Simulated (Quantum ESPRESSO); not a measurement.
Electric field gradients in Ba₂ZnWO₆

```yaml
crystal:
  lattice:
    - [0.00000, 4.13025, 4.13025]
    - [4.13025, 0.00000, 4.13025]
    - [4.13025, 4.13025, 0.00000]
  atoms:
    - { symbol: Ba, position: [0.75000, 0.75000, 0.75000] }
    - { symbol: Ba, position: [0.25000, 0.25000, 0.25000] }
    - { symbol: Zn, position: [0.50000, 0.50000, 0.50000] }
    - { symbol: W, position: [0.00000, 0.00000, 0.00000] }
    - { symbol: O, position: [0.76234, 0.23766, 0.76234] }
    - { symbol: O, position: [0.23766, 0.76234, 0.23766] }
    - { symbol: O, position: [0.76234, 0.23766, 0.23766] }
    - { symbol: O, position: [0.23766, 0.76234, 0.76234] }
    - { symbol: O, position: [0.76234, 0.76234, 0.23766] }
    - { symbol: O, position: [0.23766, 0.23766, 0.76234] }
```
The cell comes from the Materials Project (a computed structure). It is Ba2ZnWO6 in Fm-3m; whether this form has been observed was not checked. Stability against distortions was not tested. Forces on the atoms reach 0.47 eV/Å at this level. The run has no spin polarisation.

Principal values are ordered |Vxx| ≤ |Vyy| ≤ |Vzz|, η = (Vxx − Vyy)/Vzz, and C_Q = eQVzz/h is given by its size. Cores are frozen. Against all-electron runs on small test molecules, this scheme's |Vzz| missed by −2 to +6 % on O.

Quadrupole moments taken as inputs (sizes, barn, from the tables of PySCF and pymatgen): ¹³⁷Ba 0.245, ⁶⁷Zn 0.15, ¹⁷O 0.0256.

Problem. What do the calculations give at each independent site (field gradients by PBE PAW (JTH datasets; density from pw.x of a modified build of Quantum ESPRESSO, gradients reconstructed from it by a script), 22.5 Ha, k-mesh 5×5×5 through Γ)?

Solution. 
```json
[
 {"site": "Ba (atoms 1, 2)", "site symmetry": "-43m", "Vzz (10²¹ V/m²)": "0", "η_Q": "–", "∣C_Q∣ (MHz)": "0 (¹³⁷Ba)"},
 {"site": "Zn (atom 3)", "site symmetry": "m-3m", "Vzz (10²¹ V/m²)": "0", "η_Q": "–", "∣C_Q∣ (MHz)": "0 (⁶⁷Zn)"},
 {"site": "W (atom 4)", "site symmetry": "m-3m", "Vzz (10²¹ V/m²)": "0", "η_Q": "–", "∣C_Q∣ (MHz)": "–"},
 {"site": "O (atoms 5, 6, 7, 8, 9, 10)", "site symmetry": "4mm", "Vzz (10²¹ V/m²)": "3.52", "η_Q": "0.00", "∣C_Q∣ (MHz)": "2.18 (¹⁷O)"}
]
```
